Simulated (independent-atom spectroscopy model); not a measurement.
# X-ray reflectivity of ZrN / WS₂ / InSb / CaF₂ / SrTiO₃

Model calculation of the specular X-ray reflectivity by Parratt recursion with Névot-Croce roughness and Henke factors; no beam divergence or background; θ is the grazing angle of incidence, not 2θ. Photon energy 8047.8 eV; layers from the top.

```csv
layer,density (g/cm³),thickness (nm),roughness of its top (nm)
ZrN,6.79,5.38,0.37
WS₂,6.89,34.2,0.56
InSb,5.37,2.26,0.75
CaF₂,2.89,17,0.75
SrTiO₃,5.12,substrate,0.15
```

(θ (°), log₁₀ R): (0.070, -0.01), (0.090, -0.01), (0.110, -0.01), (0.130, -0.02), (0.150, -0.02), (0.170, -0.02), (0.190, -0.03), (0.210, -0.03), (0.230, -0.04), (0.250, -0.05), (0.270, -0.05), (0.290, -0.07), (0.310, -0.09), (0.330, -0.14), (0.350, -0.32), (0.370, -0.59), (0.390, -0.68), (0.410, -1.16), (0.430, -0.91), (0.450, -1.06), (0.470, -1.62), (0.490, -1.32), (0.510, -1.37), (0.530, -1.66), (0.550, -1.74), (0.570, -1.89), (0.590, -1.82), (0.610, -1.74), (0.630, -2.08), (0.650, -2.49), (0.670, -2.02), (0.690, -2.01), (0.710, -2.48), (0.730, -2.58), (0.750, -2.36), (0.770, -2.53), (0.790, -2.63), (0.810, -2.52), (0.830, -2.76), (0.850, -3.04), (0.870, -2.65), (0.890, -2.61), (0.910, -3.07), (0.930, -3.15), (0.950, -2.78), (0.970, -2.89), (0.990, -3.28), (1.010, -3.06), (1.030, -2.96), (1.050, -3.25)

The reflectivity stays below one half from 0.35° on. Away from its ends the grid shows 9 minima deeper than 0.02 in log₁₀ R, and log₁₀ R is -3.3 at 1.05°. Above the critical angle this step would barely resolve the fastest fringes.
